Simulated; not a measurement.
Starting cell, HfSi2 (C49 type, space group Cmcm):

```
CELL_PARAMETERS angstrom
      1.82509    -7.17553     0.00000
      1.82509     7.17553     0.00000
      0.00000     0.00000     3.63517
ATOMIC_POSITIONS crystal
  Si 0.94477 0.05523 0.75000
  Si 0.05523 0.94477 0.25000
  Si 0.24986 0.75014 0.75000
  Si 0.75014 0.24986 0.25000
  Hf 0.60475 0.39525 0.75000
  Hf 0.39525 0.60475 0.25000
```

Scan: atom 6 (Hf, nearest neighbour Si at 2.672 Å; its periodic images, 3.6 Å or more away, move with it) is displaced towards the nearest neighbour, direction (-0.683, -0.266, -0.680) in Cartesian axes, by s. The other atoms stay.

All values below come from PBEsol (plane waves to 420 eV, PAW, scalar-relativistic). k mesh 11×11×10 (Γ-centred), Fermi-Dirac smearing 0.05 eV. The energy includes the smearing's −TS. Left out: 3 of 11 points, with atoms too close for the PAW data. With partly filled bands, energies and forces of such displacements shift with the k mesh and the smearing. HfSi2 is run without spin polarisation. HfSi2 was relaxed with its symmetry unable to fall. Relaxed HfSi2 has the space group of a phase filed in the COD or a table of measured cells, and wasn't matched to it further. Spin-orbit coupling is left out, though Hf is heavy. The PAW data are the program's earlier set. The zero of ΔE is the undisplaced structure. The last digit holds for this mesh only.

```json
[
 {"s (Å)": "-0.640", "ΔE (meV/cell)": "3033.9"},
 {"s (Å)": "-0.480", "ΔE (meV/cell)": "1625.7"},
 {"s (Å)": "-0.320", "ΔE (meV/cell)": "695.5"},
 {"s (Å)": "-0.160", "ΔE (meV/cell)": "170.0"},
 {"s (Å)": "0.000", "ΔE (meV/cell)": "0.0"},
 {"s (Å)": "0.160", "ΔE (meV/cell)": "withheld"},
 {"s (Å)": "0.320", "ΔE (meV/cell)": "730.4"},
 {"s (Å)": "0.480", "ΔE (meV/cell)": "1791.8"}
]
```

### Question
Fit a polynomial form (powers 2, 3, 4) to the given rows and predict ΔE at s = 0.160.

### Answer
Least squares on the 7 given rows: ΔE = (6741)·s² + (759.1)·s³ + (2827)·s⁴, in meV/cell with s in Å; root-mean-square residual 6.31 meV/cell. At 0.160 the fit gives 177.5 meV/cell; the calculation gives 173.2 meV/cell, so the interpolation is off by 4.3 (+2.5 %). The quadratic term alone would give 172.6 meV/cell.

(For displaced atoms, the force is minus the slope of the energy, and its curvature is a force constant, which sets phonon frequencies.)
